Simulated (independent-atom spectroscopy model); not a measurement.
**X-ray reflectivity of HfO₂ / Si**

Calculated: specular X-ray reflectivity by Parratt recursion with Névot-Croce roughness and Henke factors; no beam divergence or background; θ is the grazing angle of incidence, not 2θ. Photon energy 6930.3 eV; layers from the top.

```
layer  density (g/cm³)  thickness (nm)  roughness of its top (nm)
 HfO₂             9.48              30                        0.9
   Si             2.33       substrate                       0.81
```

(θ (°), log₁₀ R): (0.090, -0.01), (0.130, -0.02), (0.170, -0.03), (0.210, -0.04), (0.250, -0.05), (0.290, -0.06), (0.330, -0.08), (0.370, -0.10), (0.410, -0.14), (0.450, -0.26), (0.490, -0.78), (0.530, -0.84), (0.570, -1.57), (0.610, -1.31), (0.650, -1.51), (0.690, -2.32), (0.730, -1.83), (0.770, -1.87), (0.810, -2.63), (0.850, -2.54), (0.890, -2.22), (0.930, -2.53), (0.970, -3.51), (1.010, -2.81), (1.050, -2.67), (1.090, -3.12), (1.130, -4.02), (1.170, -3.19), (1.210, -3.11), (1.250, -3.62), (1.290, -4.50), (1.330, -3.60), (1.370, -3.53), (1.410, -4.05), (1.450, -5.07), (1.490, -4.04), (1.530, -3.95), (1.570, -4.43), (1.610, -5.79), (1.650, -4.51)

The reflectivity stays below one half from 0.49° on. Away from its ends the grid shows 8 minima deeper than 0.02 in log₁₀ R, and log₁₀ R is -4.5 at 1.65°.
